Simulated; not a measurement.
Given:

TiC:
```
CELL_PARAMETERS angstrom
      5.32971     0.00000     0.00000
     -2.66486     4.61567     0.00000
      0.00000     0.00000     2.96840
ATOMIC_POSITIONS crystal
  Ti 0.50000 0.00000 0.00000
  Ti 0.50000 0.50000 0.00000
  Ti 0.00000 0.50000 0.00000
  C  0.00000 0.00000 0.00000
  C  0.33333 0.66667 0.50000
  C  0.66667 0.33333 0.50000
```

This is the PBE-relaxed structure.

Question: All from the unnamed program at the PBE level (PAW), unless another level is named. Give the electronic character.

Answer: metallic (no gap).

Question: Give the density of states at the Fermi level.

Answer: 1.1 states/eV per atom (mean over ±0.08 eV).

Question: What about the formation energy from the elements (no fitted shifts)?

Answer: 0.25 eV/atom.

Space group P6/mmm. A made-up cell: these elements were put on the sites of a structure type; neither database checked (COD, Materials Project) lists it. It is not the phase usual at ambient conditions (space group No. 225). The cell was relaxed with PBE under the symmetry of its start; whether a distortion lowers the energy is not shown. No spin polarisation was allowed. The references are the lowest solids computed at this level, not always the standard phases.

Potentials: the later of the program's two PAW sets.
